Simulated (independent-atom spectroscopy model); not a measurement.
## Ion backscattering of Rb₂CeCuCl₆

Material: Rb₂CeCuCl₆, density 3.271 g/cm³ (from a DFT-relaxed cell). Calculated for a thin film: kinematic factor at the mean atomic weight, Rutherford cross section in the laboratory frame with L'Ecuyer screening, area = atoms × cross section. Energy loss, isotope splitting and nuclear resonances are left out, resolution is ideal, and atoms about as light as the ion give no peak.

Conditions: 2 MeV ⁴He ions, scattering angle 120°.

```tsv
energy (keV)	assignment	relative intensity	kinematic factor	cross section (b/sr)
1423	Cl	51.3	0.7115	0.655
1655	Cu	25.1	0.8276	1.92
1738	Rb	81.7	0.8688	3.13
1836	Ce	100.0	0.9178	7.66
```
